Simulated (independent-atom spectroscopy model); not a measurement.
# ZrOs: X-ray fluorescence

Material: ZrOs, density 13.451 g/cm³ (from a cell in the Crystallography Open Database). Simulated primary fluorescence of a thick homogeneous sample (Sherman equation, xraylib cascade cross sections); no secondary enhancement or detector response. Only a fixed set of main lines is modelled (Kα, Kβ; from Sc Lℓ, Lη, Lα, Lβ1-4,6,15, Lγ1-3; from Gd Mα and Mβ, which are rough), and Siegbahn partners within 80 eV are merged at their weighted mean. Lines under 1 keV or 0.3 % are left out.

Conditions: 17.479 keV photons, incidence 60°, take-off 40° from the surface.

| energy (keV) | assignment | relative intensity | depth (μm) |
| --- | --- | --- | --- |
| 1.909 | Os Mα1,2 | 2.6 | 0.44 |
| 1.977 | Os Mβ | 0.71 | 0.37 |
| 7.822 | Os Lℓ | 3.8 | 2.1 |
| 8.904 | Os Lα1,2 | 100.0 | 2.6 |
| 9.336 | Os Lη | 1.8 | 2.9 |
| 10.176 | Os Lβ4 | 8.9 | 3.3 |
| 10.217 | Os Lβ6 | 1.5 | 3.3 |
| 10.354 | Os Lβ1 | 78.8 | 3.4 |
| 10.511 | Os Lβ3 | 11.3 | 3.5 |
| 10.596 | Os Lβ2,15 | 24.2 | 3.5 |
| 12.096 | Os Lγ1 | 12.0 | 2.7 |
| 12.466 | Os Lγ2,3 | 3.6 | 2.3 |

The depth is the 1/e sampling depth of each line in this geometry.

No peak is listed for Zr: its lines are not excited, lie outside the range or fall under the cut.
